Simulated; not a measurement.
Input file for the program:

Input:
```yaml
crystal:
  lattice:
    - [0.0, 4.6962514331, 4.6962514331]
    - [4.6962514331, 0.0, 4.6962514331]
    - [4.6962514331, 4.6962514331, 0.0]
  atoms:
    - { symbol: Ni, position: [0.125, 0.125, 0.625] }
    - { symbol: Ni, position: [0.125, 0.625, 0.125] }
    - { symbol: Ni, position: [0.125, 0.125, 0.125] }
    - { symbol: Ni, position: [0.625, 0.125, 0.125] }
    - { symbol: Ni, position: [0.75, 0.75, 0.75] }
    - { symbol: Ni, position: [0.5, 0.5, 0.5] }
    - { symbol: S, position: [0.3667748371, 0.3667748371, 0.3667748371] }
    - { symbol: S, position: [0.3503245113, 0.8832251629, 0.8832251629] }
    - { symbol: S, position: [0.3667748371, 0.3667748371, 0.8996754887] }
    - { symbol: S, position: [0.8832251629, 0.3503245113, 0.8832251629] }
    - { symbol: S, position: [0.8996754887, 0.3667748371, 0.3667748371] }
    - { symbol: S, position: [0.8832251629, 0.8832251629, 0.8832251629] }
    - { symbol: S, position: [0.3667748371, 0.8996754887, 0.3667748371] }
    - { symbol: S, position: [0.8832251629, 0.8832251629, 0.3503245113] }
kpoints:
  mp_grid: { grid: [8, 8, 8] }
hamiltonian:
  xc: r2scan
  pseudopotentials: { kind: paw }
scf:
  occupations: { method: gaussian, width: 0.05 }
relax:
  f_tol: 0.01
  max_steps: 60
  cell: { stress_tol: 0.015 }
output: { eigenvalues: true }
```

Output (shortened):

```
Pseudopotential: Ni, paw, valence charge 18
Pseudopotential: S, paw, valence charge 6
Functional definition: r2SCAN
Crystal: 14 atoms, lattice volume = 207.150 Å³
Basis set: ecut = 500 eV, 5209 PW (Γ), exchange–correlation on 200×200×200 points (64 copies of the dense FFT grid, shifted against one another)
Bands: 94, of which v1, the nominal top of the filled ones, is band 78 counted from 1 (77 counted from 0)
Symmetry: 48 space group operations
Space group: Fd-3m (ITA 227), of the structure as read, at distance tolerance 5.9e-5 Å
k-points: 29 of 512
SCF iter   1: F=—  HF=-42324.555986 eV  |F-HF|=—  |Δ(HF+E_count)|=         —  Δρ=2.55e-2  dr2=1.11e0  dr2_τ=2.63e-1  ethr=1.77e-3  ⟨swp⟩=6.4  Hψ=10841  notcnv=0  defer=30
preconditioner: auto → Kerker (q_TF=auto, 2.602 Å⁻¹)
SCF iter   2: F=—  HF=-42325.538959 eV  |F-HF|=—  |Δ(HF+E_count)|=   9.83e-1  Δρ=8.73e-2  dr2=1.40e1  dr2_τ=5.87e-2  ethr=7.14e-4  ⟨swp⟩=3.0  Hψ=5692  notcnv=0  defer=246  recentre
SCF iter   3: F=—  HF=-42325.014271 eV  |F-HF|=—  |Δ(HF+E_count)|=   5.25e-1  Δρ=1.74e-2  dr2=5.01e-1  dr2_τ=4.87e-3  ethr=7.14e-4  ⟨swp⟩=3.0  Hψ=4657  notcnv=0  defer=246
SCF iter   4: F=—  HF=-42325.005893 eV  |F-HF|=—  |Δ(HF+E_count)|=   8.38e-3  Δρ=6.01e-3  dr2=4.10e-2  dr2_τ=1.84e-3  ethr=3.21e-4  ⟨swp⟩=2.0  Hψ=3324  notcnv=0  defer=246
SCF iter   5: F=—  HF=-42325.009752 eV  |F-HF|=—  |Δ(HF+E_count)|=   3.86e-3  Δρ=3.19e-3  dr2=1.09e-2  dr2_τ=4.90e-4  ethr=2.63e-5  ⟨swp⟩=2.0  Hψ=3132  notcnv=0  defer=246
SCF iter   6: F=—  HF=-42325.010411 eV  |F-HF|=—  |Δ(HF+E_count)|=   6.58e-4  Δρ=1.59e-3  dr2=3.24e-3  dr2_τ=7.35e-5  ethr=6.97e-6  ⟨swp⟩=1.6  Hψ=2812  notcnv=0  defer=246
SCF iter   7: F=—  HF=-42325.010737 eV  |F-HF|=—  |Δ(HF+E_count)|=   3.26e-4  Δρ=4.90e-4  dr2=4.82e-4  dr2_τ=1.36e-5  ethr=2.08e-6  ⟨swp⟩=2.0  Hψ=3108  notcnv=0  defer=246
SCF iter   8: F=—  HF=-42325.010837 eV  |F-HF|=—  |Δ(HF+E_count)|=   9.93e-5  Δρ=8.46e-4  dr2=1.41e-3  dr2_τ=5.24e-6  ethr=3.09e-7  ⟨swp⟩=2.1  Hψ=4018  notcnv=0  defer=246  recentre
SCF iter  12: F=-42325.010654 eV  HF=-42325.010654 eV  |F-HF|=3.97e-8  |Δ(HF+E_count)|=   5.49e-8  Δρ=5.04e-6  dr2=7.07e-8  dr2_τ=5.67e-10  ethr=6.41e-11  ⟨swp⟩=10.2  Hψ=13953  notcnv=0
SCF 1 converged in 12 iterations: F = -42325.010654 eV  dr2 = 7.07e-8
relax step   1: F+E_penalty+E_count = -42325.01065428 eV  Δ(F+E_penalty+E_count) = +0.000e0 eV  max|allowed force component| = 4.325e-3 eV/Å  Δτ_max = 0.0000 Å  P = -0.035 GPa  Ω = 207.150 Å³  (12 SCF iters, dr2 threshold 1.00e-7 eV, accepted)
Crystal: 14 atoms, lattice volume = 207.122 Å³
iter 1 solved again at ethr=1.68e-8 eV; its pass at ethr=3.10e-3 eV (dr2=2.62e-5 eV) is discarded
SCF iter   1: F=—  HF=-42325.010838 eV  |F-HF|=—  |Δ(HF+E_count)|=         —  Δρ=1.18e-4  dr2=2.58e-5  dr2_τ=2.50e-6  ethr=1.68e-8  ⟨swp⟩=1.6  Hψ=7726  notcnv=0
preconditioner: auto → Kerker (q_TF=auto, 2.602 Å⁻¹)
SCF iter   2: F=—  HF=-42325.010846 eV  |F-HF|=—  |Δ(HF+E_count)|=   7.61e-6  Δρ=4.22e-4  dr2=3.20e-4  dr2_τ=1.13e-6  ethr=1.66e-8  ⟨swp⟩=2.0  Hψ=4464  notcnv=0  recentre
SCF iter   3: F=—  HF=-42325.010825 eV  |F-HF|=—  |Δ(HF+E_count)|=   2.07e-5  Δρ=2.05e-5  dr2=6.46e-7  dr2_τ=1.10e-8  ethr=1.66e-8  ⟨swp⟩=2.0  Hψ=3536  notcnv=0
SCF iter   4: F=—  HF=-42325.010683 eV  |F-HF|=—  |Δ(HF+E_count)|=   1.41e-4  Δρ=1.28e-5  dr2=2.99e-7  dr2_τ=6.33e-9  ethr=4.14e-10  ⟨swp⟩=2.8  Hψ=4840  notcnv=0
SCF iter   5: F=—  HF=-42325.010683 eV  |F-HF|=—  |Δ(HF+E_count)|=   1.02e-8  Δρ=6.45e-6  dr2=7.56e-8  dr2_τ=9.31e-10  ethr=1.91e-10  ⟨swp⟩=2.0  Hψ=3299  notcnv=0
SCF iter   6: F=—  HF=-42325.010683 eV  |F-HF|=—  |Δ(HF+E_count)|=   9.38e-9  Δρ=8.65e-6  dr2=1.49e-7  dr2_τ=8.48e-10  ethr=4.85e-11  ⟨swp⟩=1.0  Hψ=2726  notcnv=0
SCF iter   7: F=—  HF=-42325.010683 eV  |F-HF|=—  |Δ(HF+E_count)|=   4.21e-9  Δρ=2.27e-6  dr2=8.68e-9  dr2_τ=4.80e-11  ethr=4.85e-11  ⟨swp⟩=1.1  Hψ=2729  notcnv=0
SCF iter   8: F=-42325.010683 eV  HF=-42325.010683 eV  |F-HF|=1.43e-9  |Δ(HF+E_count)|=  4.51e-10  Δρ=9.34e-7  dr2=1.73e-9  dr2_τ=5.75e-12  ethr=1.98e-12  ⟨swp⟩=4.1  Hψ=9663  notcnv=0
SCF 2 converged in 8 iterations: F = -42325.010683 eV  dr2 = 1.73e-9
relax step   2: F+E_penalty+E_count = -42325.01068334 eV  Δ(F+E_penalty+E_count) = -2.906e-5 eV  max|allowed force component| = 1.914e-3 eV/Å  Δτ_max = 0.0002 Å  P = -0.015 GPa  Ω = 207.122 Å³  energy of the carried Pulay correction = +1.625e-5 eV  (8 SCF …
Crystal: 14 atoms, lattice volume = 207.122 Å³
iter 1 solved again at ethr=2.10e-7 eV; its pass at ethr=3.10e-3 eV (dr2=3.28e-4 eV) is discarded
SCF iter   1: F=—  HF=-42325.010817 eV  |F-HF|=—  |Δ(HF+E_count)|=         —  Δρ=9.19e-7  dr2=1.83e-9  dr2_τ=2.20e-10  ethr=2.10e-7  ⟨swp⟩=3.1  Hψ=18971  notcnv=0
preconditioner: auto → Kerker (q_TF=auto, 2.602 Å⁻¹)
SCF iter   2: F=—  HF=-42325.010670 eV  |F-HF|=—  |Δ(HF+E_count)|=   1.47e-4  Δρ=2.87e-6  dr2=1.36e-8  dr2_τ=2.32e-10  ethr=1.17e-12  ⟨swp⟩=4.0  Hψ=8260  notcnv=0
SCF iter   3: F=—  HF=-42325.010670 eV  |F-HF|=—  |Δ(HF+E_count)|=  7.06e-10  Δρ=1.33e-6  dr2=3.14e-9  dr2_τ=1.19e-10  ethr=1.17e-12  ⟨swp⟩=2.0  Hψ=4697  notcnv=0
SCF iter   4: F=—  HF=-42325.010670 eV  |F-HF|=—  |Δ(HF+E_count)|=  7.28e-12  Δρ=1.08e-6  dr2=1.87e-9  dr2_τ=3.33e-11  ethr=1.17e-12  ⟨swp⟩=2.0  Hψ=3622  notcnv=0
SCF iter   5: F=—  HF=-42325.010670 eV  |F-HF|=—  |Δ(HF+E_count)|=  5.82e-11  Δρ=5.62e-7  dr2=5.03e-10  dr2_τ=5.01e-12  ethr=1.17e-12  ⟨swp⟩=1.0  Hψ=2726  notcnv=0
SCF iter   6: F=—  HF=-42325.010670 eV  |F-HF|=—  |Δ(HF+E_count)|=  2.91e-11  Δρ=1.30e-7  dr2=2.78e-11  dr2_τ=2.38e-13  ethr=1.00e-12  ⟨swp⟩=1.0  Hψ=2726  notcnv=0
SCF iter   7: F=-42325.010670 eV  HF=-42325.010670 eV  |F-HF|=7.28e-12  |Δ(HF+E_count)|=    0.00e0  Δρ=4.11e-8  dr2=2.75e-12  dr2_τ=7.22e-14  ethr=1.00e-12  ⟨swp⟩=5.5  Hψ=12278  notcnv=0
SCF 3 converged in 7 iterations: F = -42325.010670 eV  dr2 = 2.75e-12
relax step   3: F+E_penalty+E_count = -42325.01067037 eV  Δ(F+E_penalty+E_count) = +1.298e-5 eV  max|allowed force component| = 1.909e-3 eV/Å  Δτ_max = 0.0000 Å  P = -0.015 GPa  Ω = 207.122 Å³  stress off target by 1.48e-2 GPa  SCF on the basis re-selected at …
basis re-selected at this cell: Δ(F+E_penalty+E_count) = +1.298e-5 eV, ΔP =  0.000 GPa vs the last step
the relaxation is at rest under the 48 symmetry operations that the run kept from its start: a minimum is not shown …
SCF converged after 7 iterations
Free energy (F): -42325.010670 eV
Harris-Foulkes:  -42325.010670 eV  (|F-HF|=7.28e-12)
Internal energy: -42324.999942 eV  (E = F + TS)
E sigma→0 (E₀):  -42325.005306 eV
Entropy (-TS):   -0.010728 eV (-0.766 meV/atom)
Fermi energy:    11.054916 eV
--- Per-component energies (eV) ---
  E_band       = -2526.017195
  E_kinetic    = 2548.950024
  E_local      = -29247.551054  (includes V_loc(G=0)·N_el)
  E_nonlocal   = 4064.783884
  E_hartree    = 12436.934865
  E_xc         = -1208.083011
  E_vxc        = -1459.005229  (∫ρ·V_xc dr)
  E_paw        = -14735.914803  (= ΣΔE_a)
  E_vpaw       = -3393.503135  (= ΣTr[D̂ρ^β])
  E_aug_tail   = 0.001341  (compensation charges beyond the density's cutoff)
  E_vtau       = 86.437197  (kinetic-family band-sum trace: ∫τ·v_τ [+ j·A + Jᵃ·Aᵃ] dr)
  E_ewald      = -16181.442642
  E_core_change = -2.678546  (= ΣΔE_core)
  E_smearing   = -0.010728  (= −TS)
  E_closure    =  0.000000  (closes the sum)
  Σ components = -42325.010670   (vs F -42325.010670, Δ=0.00e0)
  [band-id]    e_kinetic+e_local+e_nonlocal+2·e_hartree+e_vxc+e_vpaw+e_augmentation_tail+e_vtau = -2526.017243   (vs E_band -2526.017195, Δ=-4.77e-5)
--- Forces (eV/Å), atoms counted from 1 ---
  atom   1  Ni     0.00000000     0.00000000     0.00000000
  atom   2  Ni     0.00000000     0.00000000     0.00000000
  atom   3  Ni     0.00000000     0.00000000     0.00000000
  atom   4  Ni     0.00000000     0.00000000     0.00000000
  atom   5  Ni     0.00000000     0.00000000     0.00000000
  atom   6  Ni     0.00000000     0.00000000     0.00000000
  atom   7  S     -0.00190891    -0.00190891    -0.00190891
  atom   8  S      0.00190891    -0.00190891    -0.00190891
  atom   9  S      0.00190891     0.00190891    -0.00190891
  atom  10  S     -0.00190891     0.00190891    -0.00190891
  atom  11  S     -0.00190891     0.00190891     0.00190891
  atom  12  S      0.00190891     0.00190891     0.00190891
  atom  13  S      0.00190891    -0.00190891     0.00190891
  atom  14  S     -0.00190891    -0.00190891     0.00190891
  max |Σ_I F_I| component: 7.81e-18 eV/Å
--- Stress (GPa, compression-positive) ---
       -0.014791       0.000000       0.000000
        0.000000      -0.014791       0.000000
        0.000000       0.000000      -0.014791
  P = ⅓ Tr σ = -0.0148 GPa (-0.148 kbar)
--- Band table (eV; the first three rows and the last of 29) ---
  k-point 0: bands = ["-96.9204", "-96.9202", "-96.9202", "-96.9202", "-96.1070", "-96.1070", "-55.8455", "-55.8455", "-55.8455", "-55.8455", "-55.8455", "-55.8435", "-55.8435", "-55.8435", "-55.8229", "-55.8172", "-55.8172", "-55.8172", "-55.0365", …
  k-point 1: bands = ["-96.9204", "-96.9202", "-96.9202", "-96.9202", "-96.1070", "-96.1070", "-55.8455", "-55.8455", "-55.8455", "-55.8454", "-55.8454", "-55.8436", "-55.8436", "-55.8435", "-55.8228", "-55.8173", "-55.8172", "-55.8172", "-55.0365", …
  k-point 2: bands = ["-96.9204", "-96.9202", "-96.9202", "-96.9202", "-96.1070", "-96.1070", "-55.8455", "-55.8455", "-55.8455", "-55.8452", "-55.8452", "-55.8438", "-55.8438", "-55.8435", "-55.8223", "-55.8178", "-55.8172", "-55.8172", "-55.0365", …
  k-point 28: bands = ["-96.9203", "-96.9203", "-96.9202", "-96.9202", "-96.1070", "-96.1070", "-55.8454", "-55.8454", "-55.8450", "-55.8450", "-55.8445", "-55.8445", "-55.8440", "-55.8440", "-55.8201", "-55.8201", "-55.8173", "-55.8173", "-55.0365", …
--- Relaxed structure (2 steps of the walk, 2 accepted, 1 SCFs on fresh bases) ---
  F+E_penalty+E_count = -42325.01067037 eV   max|allowed force component| = 1.909e-3 eV/Å   (the final SCF, on the basis selected at the relaxed cell)
  cell:  # Å, volume = 207.1225 Å³
    - [0.0, 4.696046558041795, 4.696046558041795]
    - [4.696046558041795, 0.0, 4.696046558041795]
    - [4.696046558041795, 4.696046558041795, 0.0]
  atoms:
    - { symbol: Ni, position: [0.125, 0.125, 0.6249999999999999] }
    - { symbol: Ni, position: [0.125, 0.6249999999999999, 0.125] }
    - { symbol: Ni, position: [0.125, 0.125, 0.125] }
    - { symbol: Ni, position: [0.6249999999999999, 0.125, 0.125] }
    - { symbol: Ni, position: [0.75, 0.75, 0.75] }
    - { symbol: Ni, position: [0.5, 0.5, 0.5] }
    - { symbol: S, position: [0.36676271604781424, 0.36676271604781424, 0.36676271604781424] }
    - { symbol: S, position: [0.3502881481434429, 0.8832372839521857, 0.8832372839521857] }
    - { symbol: S, position: [0.36676271604781424, 0.36676271604781424, 0.8997118518565574] }
    - { symbol: S, position: [0.8832372839521857, 0.3502881481434429, 0.8832372839521857] }
    - { symbol: S, position: [0.8997118518565574, 0.36676271604781424, 0.3667627160478142] }
    - { symbol: S, position: [0.8832372839521857, 0.8832372839521857, 0.8832372839521857] }
    - { symbol: S, position: [0.36676271604781424, 0.8997118518565574, 0.3667627160478142] }
    - { symbol: S, position: [0.8832372839521857, 0.8832372839521857, 0.3502881481434429] }
```

Cost: roughly 3 core-minutes on shared cores.

The first step of the workflow began from a Materials Project structure, measured or hypothetical; the Crystallography Open Database files this formula in space group No. 227, but the cells were not matched. Whether it is the stable phase at ambient conditions was not checked. Symmetry was held in the r²SCAN relaxation; its stability against distortions is not shown here. No spin polarisation was allowed.

Potentials: the later of the program's two PAW sets.

The program is a plane-wave DFT code.
